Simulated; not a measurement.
Phonons of hypothetical Ta (diamond) at Γ, L = (0.5, 0.0, 0.0), X = (0.5, 0.5, 0.0).

hypothetical Ta (diamond)

```xyz
2
Lattice="0.0000 3.0520 3.0520 3.0520 0.0000 3.0520 3.0520 3.0520 0.0000" Properties=species:S:1:pos:R:3 pbc="T T T"
Ta     4.5780     4.5780     4.5780
Ta     3.0520     3.0520     3.0520
```

These are PBE (plane waves to 420 eV, PAW, scalar-relativistic) values and carry that method's errors. Harmonic phonons by density-functional perturbation theory on a 14×14×14 k mesh, in cm⁻¹ and rounded to 5; i marks imaginary ones, q is in fractions of the reciprocal vectors of the cell shown, and the three acoustic modes at Γ are left out. The program warned that its band solver left a few bands short of their tolerance. Spin-orbit coupling is left out, though Ta is heavy. Ta is run without spin polarisation. Ta was placed on the diamond prototype; in this space group it isn't among the measured cells at hand, so it is a hypothetical phase, unless it forms under other conditions; the measured ambient cells at hand have space group No. 229. Ta was relaxed with its symmetry unable to fall.

```json
[
 {"q": "Γ", "wavenumbers (cm⁻¹)": "90 (×3)"},
 {"q": "L = (0.5, 0.0, 0.0)", "wavenumbers (cm⁻¹)": "105i, 60i (×2), 105, 110 (×2)"},
 {"q": "X = (0.5, 0.5, 0.0)", "wavenumbers (cm⁻¹)": "100i (×2), 50 (×2), 135 (×2)"}
]
```

The structure is unstable at this level: the lowest mode is 105i cm⁻¹ at L = (0.5, 0.0, 0.0).

Highest mode: 135 cm⁻¹ at X = (0.5, 0.5, 0.0).
